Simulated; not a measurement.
Energy ranking of SiNi3Mo2 structures

Computed with an electronic-structure code, DFT PBE, scalar-relativistic, plane waves, PAW. All cells share a 420 eV cutoff and Γ-centred k meshes spaced at most about 0.3 Å⁻¹ (about 0.25 or finer for metals, 2π included). Spin is collinear in cells that carry moments; the others ran without spin or lost their moments.

Energies over the elements count from the elements' standard structures at the same level, with no fitted energy shifts.

All energies are static (0 K, no zero-point motion). Larger cells and other orderings weren't all tried, so the list isn't exhaustive. A magnetic state wasn't ruled out in cells without spin, among them P-1. The magnetic state reached may not be the lowest.

Invented guesses were relaxed alike, and ends that match in structure, energy and magnetic state were merged. ΔE counts from the first row. Coordination counts Mo or Ni atoms around Si (for each partner element, those within 1.25 times its shortest distance or 1.15 times the sum of covalent radii, where it is the nearest in units of that sum or under 1.3; a plus sign parts groups by distance over the sum of covalent radii; a slash parts the counts of unlike sites). The ends were matched against large subsets of the Crystallography Open Database and the Materials Project, so a missing match doesn't prove that a structure is unreported.

```csv
#,reached from,type and space group,atoms,Å³/atom,coordination,ΔE (meV/atom),gap on mesh (eV),moments,in databases
1,"a relaxed cell, shaken at random and relaxed again",P-1 (No. 2),12,13.4,Si 12/6+6,0,0.00,none,no match
2,random cell,R-3m (No. 166),6,13.3,Si 6+6,24,0.00,none,no match
3,random cell,Cmmm (No. 65),6,14.4,Si 8,410,0.00,none,no match
4,random cell,I4/mmm (No. 139),6,16.3,Si 6,917,0.00,"parallel, 0.2 μB",no match
```

The lowest: Space group P-1 (No. 2), triclinic, a = 4.022 Å, b = 6.307 Å, c = 6.719 Å, α = 98.7°, β = 92.7°, γ = 107.1°. Si on its first site is surrounded by 6 Ni at 2.27–2.39 Å and 6 Mo at 3.06–3.21 Å; Si on its second site is surrounded by 6 Ni at 2.29–2.45 Å, 4 Mo at 2.86–2.91 Å and 2 Mo at 3.27 Å; Ni on its first site is surrounded by 3 Si at 2.35–2.39 Å, 4 Ni at 2.37–2.59 Å, 3 Mo at 2.57–2.73 Å and 1 Mo at 2.94 Å; Ni on its second site is surrounded by 2 Si at 2.27–2.29 Å, 1 Si at 2.45 Å, 4 Ni at 2.46–2.59 Å and 4 Mo at 2.61–2.68 Å; around Mo on its first site lie 3 Ni at 2.33–2.42 Å, 4 Ni at 2.57–2.70 Å, 1 Si at 2.86 Å, 1 Mo at 2.87 Å, 2 Si at 3.06–3.08 Å and 3 Mo at 3.15–3.45 Å; 2 more sites not described. Its energy over the elements is +0.02 eV/atom. The formation energy is too near zero to say whether this cell lies below the elements. An observed structure of this formula, if there is one, may be missing.

```
Si Ni Mo
1.0
     4.02196    0.00000    0.00000
    -1.85264    6.02864    0.00000
    -0.31761   -1.15801    6.61093
Si Ni Mo
2 6 4
Direct
  0.00000 0.00000 0.50000
  0.50000 0.00000 0.00000
  0.55502 0.10419 0.67877
  0.03016 0.08711 0.18386
  0.44498 0.89581 0.32123
  0.96984 0.91289 0.81614
  0.20806 0.49850 0.28482
  0.79194 0.50150 0.71518
  0.64394 0.32745 0.36340
  0.22757 0.35884 0.91290
  0.35606 0.67255 0.63660
  0.77243 0.64116 0.08710
```

The second: Space group R-3m (No. 166), trigonal, a = 3.876 Å, c = 18.365 Å. Si is surrounded by 6 Ni at 2.32 Å and 6 Mo at 2.98 Å; Ni on a site of symmetry 3m has 3 Si at 2.32 Å, 4 Ni at 2.44–2.56 Å and 4 Mo at 2.59–2.61 Å; around Ni on a site of symmetry -3m lie 2 Ni at 2.44 Å and 6 Mo at 2.49 Å; around Mo lie 7 Ni at 2.49–2.61 Å, 3 Si at 2.98 Å and 3 Mo at 3.13 Å. Counting Mo or Ni atoms around Si, the first has Si 12/6+6 and the second has Si 6+6. Shaken at random and relaxed again, row 2 falls into row 1, 24 meV/atom lower, so it is a saddle point or a shallow minimum. Cells without such a test can be saddle points. Some types were kept out of the candidates beforehand, so the set may lack a known form.
